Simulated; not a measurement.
## Cs3CdBr5: field gradients against cell size

Reference cell: a Materials Project structure (computed, not necessarily an observed phase), its atoms then relaxed with PBE in this cell.

Space group I4/mcm (No. 140); a = 9.6581, c = 15.9712 Å.

```csv
site,Wyckoff,site symmetry,x,y,z
Cs1,8h,m.2m,0.6572,0.1572,0.0000
Cs5,4a,422,0.0000,0.0000,0.7500
Cd,4b,-42m,0.5000,0.0000,0.2500
Br9,16l,..m,0.1515,0.6515,0.1505
Br17,4c,4/m..,0.0000,0.0000,0.0000
```

One atom of each set is listed; the run and its k-mesh use a cell of 18 atoms with edges of 10.51, 10.51, 10.51 Å.

The numbers come from a DFT calculation (PBE, plane waves and PAW, scalar-relativistic, 420 eV cutoff, Γ-centred 4×4×4 k-points, Fermi–Dirac smearing 0.02 eV).

The cell is scaled uniformly, and the ions relax again at each size.

```csv
V/V₀,Cs1 V_zz (η),Cs5 V_zz (η),Cd V_zz (η),Br9 V_zz (η),Br17 V_zz (η)
0.95,?,?,?,?,?
1.00,-6.07 (0.14),-2.18 (0.00),-1.90 (0.00),23.4 (0.00),0.56 (0.00)
1.06,-5.55 (0.09),-2.02 (0.00),-2.37 (0.00),23.3 (0.01),0.39 (0.00)
```

**Question.** Fill in the row for V/V₀ = 0.95 (V_zz in 10²¹ V/m²).

**Answer.** Cs1: -6.54 (0.17), Cs5: -2.31 (0.00), Cd: -1.45 (0.00), Br9: 23.5 (0.00), Br17: 0.70 (0.00). Logarithmic slopes d ln|V_zz|/d ln V over the series: Cs1 -1.5, Cs5 -1.2, Cd 4.5, Br9 -0.1, Br17 -5.4. Point charges on a uniformly scaled lattice would give −1; atoms that shift within the cell as it changes, and charge that moves in the bonds, make the difference. Slopes far above 3 in size belong to small values that are left over from large contributions.

Without spin–orbit coupling (the program notes it for Cd and Cs) the gradients can shift by some per cent, and by up to a factor of two, as the program warns.

Timing: 3 timed runs behind this (inputs of 18 atoms) took 96 s to 1.9 min of wall time each, on 2 threads of Arm Neoverse V1. Launch command: `dft run input.yaml --threads 2 --pin off --max-ram 5120MiB --backend cpu --events-out ev --progress --plain --runs-dir out`. The hosts were shared with other jobs. The program was a development build.
